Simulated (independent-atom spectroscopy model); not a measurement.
Neutron scattering length density of La₂CO₅

Material: La₂CO₅, density 5.241 g/cm³ (from a DFT-relaxed cell). Calculated from tabulated bound coherent scattering lengths (real part) and cross sections, with absorption scaled as 1/v; nuclear scattering only.

Wavelength 1.798 Å.

* Scattering length density: 4.45 × 10⁻⁶ Å⁻²
* Critical q: 0.0150 Å⁻¹
* Absorption coefficient: 0.153 cm⁻¹
* Incoherent coefficient: 0.0193 cm⁻¹
* N × coherent cross section (no crystal structure): 0.374 cm⁻¹
* 1/e length, absorption and incoherent: 58.0 mm
* X-ray scattering length density at Cu Kα (rₑNΣf₁, Henke): 37.9 × 10⁻⁶ Å⁻²
